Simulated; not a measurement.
Each is relaxed and computed with an electronic-structure code at the PBEsol level (PAW). Which is the only one with a gap?
(A) SrCd2Ge2, I4/mmm (Sr on 2a, Ge on 4e, Cd on 4d)
(B) InAs, nearly rock salt
(C) Sr3AsN, anti-perovskite
(D) GaAs, rock salt

C, Sr3AsN, anti-perovskite. Sr3AsN: gap 0.38 eV (direct); InAs: metal; SrCd2Ge2: metal; GaAs: metal. Built on a structure type that need not be the filed one of that space group: InAs, nearly rock salt. Typed or built starts, not in the databases checked: GaAs, rock salt. Not the usual ambient phase: InAs, nearly rock salt; GaAs, rock salt. Standing as an ambient phase not checked: Sr3AsN, anti-perovskite; SrCd2Ge2, I4/mmm (Sr on 2a, Ge on 4e, Cd on 4d). All cells were relaxed under the symmetry of their starts (and spin orders); stability against distortions was not tested throughout. Scalar-relativistic: spin–orbit coupling is off unless named, which matters more the heavier the elements.

Potentials: the later of the program's two PAW sets.
